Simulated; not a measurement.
HfO₂:
```xyz
12
Lattice="5.5407 0.0000 0.0000 0.0000 3.3167 0.0000 0.0000 0.0000 6.4683" Properties=species:S:1:pos:R:3 pbc="T T T"
Hf     4.1672     0.8292     0.7049
Hf     1.3734     2.4875     5.7633
Hf     4.1438     2.4875     3.9390
Hf     1.3969     0.8292     2.5292
O      5.4162     2.4875     2.2019
O      0.1245     0.8292     4.2664
O      2.8949     0.8292     5.4360
O      2.6458     2.4875     1.0323
O      4.7662     2.4875     5.9788
O      0.7745     0.8292     0.4894
O      3.5449     0.8292     2.7447
O      1.9958     2.4875     3.7236
```

Relaxed with r²SCAN.

**Question.** Give charges and volumes of the independent atoms from Bader basins, plane-wave PAW r²SCAN.

**Answer.** 

| atom | Bader charge (e) | Bader volume (Å³) |
|---|---|---|
| Hf1 | +2.71 | 9.4 |
| O5 | -1.37 | 10.8 |
| O9 | -1.34 | 9.5 |

Space group Pnma. The workflow started from a Materials Project entry (that database holds measured and hypothetical structures alike); the Crystallography Open Database copy checked does not list it. It is not the phase usual at ambient conditions (monoclinic, space group No. 14). The cell was relaxed with r²SCAN under the symmetry of its start; of distortions, only those at the zone centre were tested. No spin polarisation was allowed. Scalar-relativistic: spin–orbit coupling is off unless named, which matters more the heavier the elements.

Potentials: the later of the program's two PAW sets.
